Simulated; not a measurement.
TeO$_{2}$:
```
TeO2
1.0
    4.84474     0.00000     0.00000
    0.00000     4.84474     0.00000
    0.00000     0.00000     7.70328
Te O
4 8
Direct
  0.97008   0.97008   0.50000
  0.52992   0.47008   0.75000
  0.02992   0.02992   0.00000
  0.47008   0.52992   0.25000
  0.73800   0.86113   0.31598
  0.63887   0.23800   0.56598
  0.26200   0.13887   0.81598
  0.36113   0.76200   0.06598
  0.23800   0.63887   0.43402
  0.13887   0.26200   0.18402
  0.76200   0.36113   0.93402
  0.86113   0.73800   0.68402
```

Relaxed with r²SCAN. Special points in fractions of this cell's reciprocal vectors: Γ (0.000, 0.000, 0.000); X (0.000, 0.500, 0.000); M (0.500, 0.500, 0.000); Z (0.000, 0.000, 0.500); R (0.000, 0.500, 0.500); A (0.500, 0.500, 0.500).

**Question.** List the band energies nearest the valence-band maximum at these points for the unnamed program at the r²SCAN with spin–orbit coupling level (PAW).

**Answer.** In eV from the valence-band maximum; about four levels below and three above (degenerate sets whole), none deeper than 8.9 eV; points with the same levels are listed once.

| k | below | above |
|---|---|---|
| Γ | -0.90 -0.90 -0.24 -0.24 | 3.59 3.59 4.56 4.56 |
| X | -0.15 -0.15 -0.13 -0.13 | 3.54 3.54 4.02 4.02 |
| M | -0.40 -0.40 -0.40 -0.40 | 3.95 3.95 3.95 3.95 |
| Z | -0.42 -0.42 -0.41 -0.41 | 4.13 4.13 4.35 4.35 |
| R | -0.42 -0.42 -0.42 -0.42 | 3.97 3.97 3.97 3.97 |
| A | -0.77 -0.77 -0.77 -0.77 -0.77 -0.77 -0.76 -0.76 | 4.13 4.13 4.62 4.62 4.62 4.62 |

Space group P4_12_12. The workflow started from a Materials Project entry (that database holds measured and hypothetical structures alike); the Crystallography Open Database files this formula in space group No. 92, but the cells were not matched. Whether it is the stable phase at ambient conditions was not checked. Symmetry was held in the r²SCAN relaxation; its stability against distortions is not shown here.

Potentials: the later of the program's two PAW sets.
